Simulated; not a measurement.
Input:

Input:
```yaml
crystal:
  lattice:
    - [12.435878488, 0.0, 0.0]
    - [0.0, 3.9986680196, 0.0]
    - [0.0, 0.0, 11.7765962972]
  atoms:
    - { symbol: Sb, position: [0.1392958681, 0.75, 0.0367798708] }
    - { symbol: Sb, position: [0.8607041319, 0.25, 0.9632201292] }
    - { symbol: Sb, position: [0.3607041319, 0.25, 0.5367798708] }
    - { symbol: Sb, position: [0.6392958681, 0.75, 0.4632201292] }
    - { symbol: Sb, position: [0.0374282443, 0.25, 0.3290554047] }
    - { symbol: Sb, position: [0.9625717557, 0.75, 0.6709445953] }
    - { symbol: Sb, position: [0.4625717557, 0.75, 0.8290554047] }
    - { symbol: Sb, position: [0.5374282443, 0.25, 0.1709445953] }
    - { symbol: Se, position: [0.9494125484, 0.75, 0.1267867284] }
    - { symbol: Se, position: [0.0505874516, 0.25, 0.8732132716] }
    - { symbol: Se, position: [0.5505874516, 0.25, 0.6267867284] }
    - { symbol: Se, position: [0.4494125484, 0.75, 0.3732132716] }
    - { symbol: Se, position: [0.2054205115, 0.25, 0.1902611338] }
    - { symbol: Se, position: [0.7945794885, 0.75, 0.8097388662] }
    - { symbol: Se, position: [0.2945794885, 0.75, 0.6902611338] }
    - { symbol: Se, position: [0.7054205115, 0.25, 0.3097388662] }
    - { symbol: Se, position: [0.6280764164, 0.75, 0.0541680226] }
    - { symbol: Se, position: [0.3719235836, 0.25, 0.9458319774] }
    - { symbol: Se, position: [0.8719235836, 0.25, 0.5541680226] }
    - { symbol: Se, position: [0.1280764164, 0.75, 0.4458319774] }
kpoints:
  mp_grid: { grid: [3, 7, 3] }
  band_path:
    path:
      - [[0.0, 0.0, 0.0], [0.5, 0.0, 0.0], [0.5, 0.5, 0.0], [0.0, 0.5, 0.0], [0.0, 0.0, 0.0], [0.0, 0.0, 0.5], [0.5, 0.0, 0.5], [0.5, 0.5, 0.5], [0.0, 0.5, 0.5], [0.0, 0.0, 0.5]]  # Γ-X-S-Y-Γ-Z-U-R-T-Z
      - [[0.5, 0.0, 0.0], [0.5, 0.0, 0.5]]  # X-U
      - [[0.0, 0.5, 0.0], [0.0, 0.5, 0.5]]  # Y-T
      - [[0.5, 0.5, 0.0], [0.5, 0.5, 0.5]]  # S-R
      - [VBM, CBM]
    npoints: 5
hamiltonian:
  xc: r2scan
  pseudopotentials: { kind: paw }
scf:
  n_extra_bands: 40
  convergence: { dr2_threshold: 0.0000000001 }
  occupations: { method: fixed }
checkpoint: { write: static.run }
output:
  forces: true
  stress: true
  eigenvalues: true
  cutoff_correction: 700 eV
  dos:
    e_range: [-15.0, 12.0]
    de: 0.05
    nscf_kmesh: { grid: [4, 11, 4] }
    projected: { site_lists: { cell: [Sb, Se] } }
```

Output (shortened):

```
Pseudopotential: Sb, paw, valence charge 15
Pseudopotential: Se, paw, valence charge 16
Functional definition: r2SCAN
Crystal: 20 atoms, lattice volume = 585.614 Å³
Basis set: ecut = 500 eV, 14861 PW (Γ), exchange–correlation on 384×120×360 points (64 copies of the dense FFT grid, shifted against one another)
Bands: 196, of which v1, the nominal top of the filled ones, is band 156 counted from 1 (155 counted from 0)
Symmetry: 8 space group operations
Space group: Pnma (ITA 62), of the structure as read, at distance tolerance 8.4e-5 Å
k-points: 16 of 63
SCF iter   1: F=—  HF=-117736.205106 eV  |F-HF|=—  |Δ(HF+E_count)|=         —  Δρ=5.17e-3  dr2=2.65e-1  dr2_τ=4.78e-2  ethr=1.77e-3  ⟨swp⟩=5.0  Hψ=9688  notcnv=0  defer=585
preconditioner: auto → Resta (q_TF=auto, 2.456 Å⁻¹)
SCF iter   2: F=—  HF=-117736.253376 eV  |F-HF|=—  |Δ(HF+E_count)|=   4.83e-2  Δρ=2.37e-3  dr2=3.51e-2  dr2_τ=1.39e-3  ethr=8.50e-5  ⟨swp⟩=3.0  Hψ=6146  notcnv=0  defer=606
SCF iter   3: F=—  HF=-117736.256396 eV  |F-HF|=—  |Δ(HF+E_count)|=   3.02e-3  Δρ=9.34e-4  dr2=3.85e-3  dr2_τ=9.74e-5  ethr=1.13e-5  ⟨swp⟩=2.7  Hψ=3296  notcnv=0  defer=608
SCF iter   4: F=—  HF=-117736.257634 eV  |F-HF|=—  |Δ(HF+E_count)|=   1.24e-3  Δρ=2.33e-4  dr2=2.86e-4  dr2_τ=7.94e-6  ethr=1.23e-6  ⟨swp⟩=2.0  Hψ=3511  notcnv=0  defer=608
SCF iter   5: F=—  HF=-117736.257772 eV  |F-HF|=—  |Δ(HF+E_count)|=   1.38e-4  Δρ=6.50e-5  dr2=3.81e-5  dr2_τ=1.12e-6  ethr=9.17e-8  ⟨swp⟩=2.0  Hψ=4439  notcnv=0  defer=556
SCF iter   6: F=—  HF=-117736.257779 eV  |F-HF|=—  |Δ(HF+E_count)|=   7.16e-6  Δρ=2.80e-5  dr2=6.43e-6  dr2_τ=1.94e-7  ethr=1.22e-8  ⟨swp⟩=2.0  Hψ=4631  notcnv=0  defer=554
SCF iter   7: F=—  HF=-117736.257822 eV  |F-HF|=—  |Δ(HF+E_count)|=   4.28e-5  Δρ=8.64e-6  dr2=6.75e-7  dr2_τ=2.07e-8  ethr=2.06e-9  ⟨swp⟩=2.0  Hψ=3613  notcnv=0  defer=554
SCF iter   8: F=—  HF=-117736.257822 eV  |F-HF|=—  |Δ(HF+E_count)|=   2.77e-7  Δρ=2.53e-6  dr2=5.49e-8  dr2_τ=1.07e-9  ethr=2.16e-10  ⟨swp⟩=2.0  Hψ=3863  notcnv=0  defer=554
SCF iter  11: F=-117736.257822 eV  HF=-117736.257822 eV  |F-HF|=1.46e-11  |Δ(HF+E_count)|=  1.46e-11  Δρ=9.66e-8  dr2=9.19e-11  dr2_τ=3.68e-12  ethr=1.00e-12  ⟨swp⟩=15.9  Hψ=20957  notcnv=0
SCF 1 converged in 11 iterations: F = -117736.257822 eV  dr2 = 9.19e-11
NSCF: frozen V_eff on 64 k-points
NSCF: frozen V_eff on 64 k-points
NSCF: frozen V_eff on 64 k-points
NSCF: frozen V_eff on 64 k-points
NSCF: frozen V_eff on 13 k-points
NSCF: frozen V_eff on 39 k-points
NSCF: frozen V_eff on 32 k-points
NSCF: frozen V_eff on 32 k-points
NSCF: frozen V_eff on 27 k-points
NSCF: frozen V_eff on 18 k-points
NSCF: frozen V_eff on 20 k-points
NSCF: frozen V_eff on 16 k-points
NSCF: frozen V_eff on 28 k-points
NSCF: frozen V_eff on 8 k-points
NSCF: frozen V_eff on 70 k-points
NSCF: frozen V_eff on 54 k-points
SCF converged after 11 iterations
Free energy (F): -117736.257822 eV
Harris-Foulkes:  -117736.257822 eV  (|F-HF|=1.46e-11)
Internal energy: -117736.257822 eV  (E = F + TS)
E sigma→0 (E₀):  -117736.257822 eV
Estimated correction to a cutoff of 700 eV: -0.005896 eV
Fermi energy:    7.126110 eV
--- Per-component energies (eV) ---
  E_band       = -6540.912846
  E_kinetic    = 3060.573670
  E_local      = -45400.628272  (includes V_loc(G=0)·N_el)
  E_nonlocal   = -4245.011452
  E_hartree    = 21781.764877
  E_xc         = -2193.125369
  E_vxc        = -2083.846074  (∫ρ·V_xc dr)
  E_paw        = -59905.521924  (= ΣΔE_a)
  E_vpaw       = -1553.436304  (= ΣTr[D̂ρ^β])
  E_aug_tail   = -0.002503  (compensation charges beyond the density's cutoff)
  E_vtau       = 117.907807  (kinetic-family band-sum trace: ∫τ·v_τ [+ j·A + Jᵃ·Aᵃ] dr)
  E_ewald      = -30817.177902
  E_core_change = -17.128947  (= ΣΔE_core)
  E_smearing   =  0.000000  (= −TS)
  E_closure    = 0.000000  (closes the sum)
  Σ components = -117736.257822   (vs F -117736.257822, Δ=0.00e0)
  [band-id]    e_kinetic+e_local+e_nonlocal+2·e_hartree+e_vxc+e_vpaw+e_augmentation_tail+e_vtau = -6540.913376   (vs E_band -6540.912846, Δ=-5.30e-4)
--- Forces (eV/Å), atoms counted from 1 ---
  atom   1  Sb     0.00086307     0.00000000    -0.00294661
  atom   2  Sb    -0.00086307     0.00000000     0.00294661
  atom   3  Sb    -0.00086307     0.00000000    -0.00294661
  atom   4  Sb     0.00086307     0.00000000     0.00294661
  atom   5  Sb    -0.00094979     0.00000000    -0.00298746
  atom   6  Sb     0.00094979     0.00000000     0.00298746
  atom   7  Sb     0.00094979     0.00000000    -0.00298746
  atom   8  Sb    -0.00094979     0.00000000     0.00298746
  atom   9  Se    -0.00017979     0.00000000     0.00131757
  atom  10  Se     0.00017979     0.00000000    -0.00131757
  atom  11  Se     0.00017979     0.00000000     0.00131757
  atom  12  Se    -0.00017979     0.00000000    -0.00131757
  atom  13  Se    -0.00110496     0.00000000     0.00218766
  atom  14  Se     0.00110496     0.00000000    -0.00218766
  atom  15  Se     0.00110496     0.00000000     0.00218766
  atom  16  Se    -0.00110496     0.00000000    -0.00218766
  atom  17  Se     0.00190388     0.00000000    -0.00159686
  atom  18  Se    -0.00190388     0.00000000     0.00159686
  atom  19  Se    -0.00190388     0.00000000    -0.00159686
  atom  20  Se     0.00190388     0.00000000     0.00159686
  max |Σ_I F_I| component: 1.62e-18 eV/Å
--- Stress (GPa, compression-positive) ---
       -0.000303       0.000000       0.000000
        0.000000       0.000562       0.000000
        0.000000       0.000000       0.004847
  P = ⅓ Tr σ = 0.0017 GPa (0.017 kbar)
--- Band table (eV; the first three rows and the last of 16) ---
  k-point 0: bands = ["-40.8859", "-40.8859", "-40.8859", "-40.8859", "-40.8735", "-40.8735", "-40.8735", "-40.8735", "-40.8598", "-40.8598", "-40.8598", "-40.8598", "-40.8282", "-40.8282", "-40.8282", "-40.8282", "-40.8237", "-40.8237", "-40.8237", …
  k-point 1: bands = ["-40.8859", "-40.8859", "-40.8859", "-40.8859", "-40.8735", "-40.8735", "-40.8735", "-40.8735", "-40.8598", "-40.8598", "-40.8598", "-40.8598", "-40.8282", "-40.8282", "-40.8282", "-40.8282", "-40.8237", "-40.8237", "-40.8237", …
  k-point 2: bands = ["-40.8859", "-40.8859", "-40.8859", "-40.8859", "-40.8735", "-40.8735", "-40.8735", "-40.8735", "-40.8598", "-40.8598", "-40.8598", "-40.8598", "-40.8282", "-40.8282", "-40.8282", "-40.8282", "-40.8236", "-40.8236", "-40.8236", …
  k-point 15: bands = ["-40.8858", "-40.8858", "-40.8858", "-40.8858", "-40.8735", "-40.8735", "-40.8735", "-40.8735", "-40.8598", "-40.8598", "-40.8598", "-40.8598", "-40.8283", "-40.8283", "-40.8283", "-40.8283", "-40.8234", "-40.8234", "-40.8234", …
```

Cost: around 40 core-minutes (rough) on shared cores.

The cell was relaxed with r²SCAN under the symmetry of its start. A crystal of weakly bound chains computed without a dispersion correction: the cell and the soft elastic constants depend strongly on that. Scalar-relativistic: spin–orbit coupling is off unless named, which matters more the heavier the elements.

Potentials: the later of the program's two PAW sets.

The program is a plane-wave DFT code.
